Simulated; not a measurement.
Zn₂InGaO₅ in space group P6_3/mmc (No. 194; Pearson symbol hP18) under volume change, the unnamed program at the r²SCAN level (PAW), shape and atoms relaxed at each volume.

```tsv
V (Å³/atom)	E − E(relaxed) (meV/atom)	P (GPa)	gap on the k-mesh (eV)
10.665	60.6	20.07	2.15
11.017	25.4	12.25	2.03
11.369	6.0	5.62	1.93
11.720	0.0	0.00	1.82
12.072	5.4	-4.78	1.72
12.424	20.4	-8.82	1.63
12.775	43.7	-12.25	1.53
```

Question: What does a third-order Birch–Murnaghan fit give for V₀, B₀ and B′?

Answer: V₀ = 11.72 Å³/atom, B₀ = 172 GPa, B′ = 4.5.

Question: How does the gap respond to pressure near equilibrium?

Answer: dE_g/d ln V ≈ -3.4 eV, so dE_g/dP = −(dE_g/d ln V)/B₀ ≈ 20 meV/GPa (for the gap sampled on this mesh).

The first step of the workflow began from a Materials Project structure, measured or hypothetical; the Crystallography Open Database copy checked does not list it. Whether it is the stable phase at ambient conditions was not checked. The cell was relaxed with r²SCAN under the symmetry of its start; whether a distortion lowers the energy is not shown. Spin–orbit coupling is left out wherever it is not named.

Potentials: the later of the program's two PAW sets.
